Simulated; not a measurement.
# Pilling–Bedworth ratios of oxides

When a metal or semiconductor film converts to its oxide, the product takes more or less room than the layer it consumed. Under 1 the scale is porous; far over 2 it tends to buckle or spall.

α-quartz SiO2 serves as the reference. A film 10 nm thick converts fully, free to grow only along its normal.

### Data

Computed with a plane-wave PAW program. volume per atom: r²SCAN, relaxed cell; the element's atomic volume: r²SCAN, the element in its room-temperature structure; ΔH_f: r²SCAN, 0 K, against the elements in the same set-up, no fitted corrections.

Definitions used: volume per host atom = V × atoms per host atom; ratio = product volume per host atom/element's volume; thickness = start × ratio.

| crystal | V (Å³/atom) | atoms per host atom | V of the element (Å³/atom) | ΔH_f (eV/atom) | product volume per host atom (Å³) | Pilling–Bedworth ratio | final thickness (nm) |
|---|---|---|---|---|---|---|---|
| α-quartz SiO2, reference | 12.62 | 3.000 | 20.17 | −2.994 | 37.860 | 1.877 | 18.8 |
| SrO (rock salt) | 17.17 | 2.000 | 56.72 | −2.959 | 34.340 | 0.605 | 6.1 |
| CaO (rock salt) | 13.78 | 2.000 | 43.12 | −3.198 | 27.560 | 0.639 | 6.4 |
| MgO (rock salt) | 9.29 | 2.000 | 22.55 | −2.952 | 18.580 | 0.824 | 8.2 |
| Al2O3 (bixbyite) | 8.77 | 2.500 | 15.90 | −3.245 | 21.925 | 1.379 | 13.8 |
| SiO2 (P6₃22, hP12) | 15.68 | 3.000 | 20.17 | −2.982 | 47.040 | 2.332 | 23.3 |

Started from generated or typed cells, with no claim that the phase is known: Al2O3 (bixbyite). Runs started from generated or typed cells of the structure named: MgO. No claim is made that these are known or stable phases: SiO2 (P6₃22, hP12). Over 15 meV/atom above the lowest phase of their formula at hand: Al2O3 (bixbyite) (40 meV/atom, r²SCAN). Spin–orbit coupling is left out unless named. ΔH_f counts from the lowest computed solid of each element, oxygen or nitrogen as a molecular crystal: Al (Fm-3m), Ca (Fm-3m), Mg (P6_3/mmc), O (C2/m, antiferromagnetic), Si (Fd-3m), Sr (P6_3/mmc).

### Worked example

For CaO, step by step:

product volume per host atom: 13.78 × 2.000 = 27.560 Å³; Pilling–Bedworth ratio: 27.560/43.12 = 0.639; final thickness: 10 × 0.639 = 6.4 nm.

### Result

In order of Pilling–Bedworth ratio, lowest first: SrO (0.605 ± 0.020), CaO (0.639 ± 0.021), MgO (0.824 ± 0.027), Al2O3 (bixbyite) (1.379 ± 0.046), α-quartz SiO2 (1.877 ± 0.062), SiO2 (P6₃22, hP12) (2.332 ± 0.077). The ± follows from allowances picked for this note (volume per atom 1 %, element's atomic volume 1 %, 3 % for the model), carried to first order and added in quadrature; ≈ joins neighbours closer than their two ± added in quadrature.

Pilling–Bedworth ratio falls with the element's atomic volume in these rows (rank correlation −0.81 over 6 rows). The usual reason: large electropositive atoms shrink sharply as ions, which leaves room for the anions.

Under 1: SrO, CaO, MgO. From 1 to 2: α-quartz SiO2, Al2O3 (bixbyite). Over 2: SiO2 (P6₃22, hP12).

### Caveats

Grown layers are often amorphous and less dense than these crystals (thermal SiO2 exceeds the quartz figure). Phases over 50 meV/atom above the lowest one at hand were not drawn (by r²SCAN where it compared them, else by the largest value; a layered or molecular lowest phase counts only with a dispersion term); other phases could lie lower still. The rows are a sample and no shortlist: familiar crystals first, some related and some not, whatever their agreement with measurement; tables with many equal figures were not kept. Limits of the draw: ΔH_f under −0.1 eV/atom, no layered crystals; for ΔH_f, runs without a dispersion term and no Mn. Sr comes out lowest in the hcp structure here, not in its usual fcc one; its ΔH_f counts from hcp, its atomic volume is that of fcc. As a rule kept out of such tables: 4f compounds, open-shell compounds run without a Hubbard term, cells found unstable in the tests at hand, cells close to a higher symmetry, and runs set to a pressure or over 12 % in volume from the crystal's fullest run.
